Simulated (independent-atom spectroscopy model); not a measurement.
# Angle-resolved photoemission from 0.32 nm GaP on GaAs

Model calculation of the angle-resolved photoelectron peak ratio of a uniform film on a substrate, with effective attenuation lengths from TPP-2M inelastic mean free paths (nominal band gaps) corrected for elastic scattering by the single-scattering albedo, Dirac-Hartree-Slater cross sections, magic-angle geometry in the dipole approximation. Angles are from the surface normal. Film GaP (3.85 g/cm³) on GaAs (5.32 g/cm³), photon energy 1486.7 eV, peaks P 2s (film) and As 3p3/2 (substrate).

Attenuation lengths: 2.44 nm for the film peak in the film, 2.52 nm for the substrate peak in the film and 2.33 nm in the substrate.

The ratio is R = R∞·[1 − exp(−d/(L_f cos θ))]/exp(−d/(L_s cos θ)), with L_f and L_s the first two lengths and R∞ = 0.4821 the ratio of the bulk signals, which holds the third.

| emission angle (°) | film/substrate ratio |
| --- | --- |
| 0 | 0.0671 |
| 10 | 0.0682 |
| 20 | 0.0717 |
| 30 | 0.0783 |
| 40 | 0.0894 |
| 45 | 0.0975 |
| 50 | 0.108 |
| 55 | 0.123 |
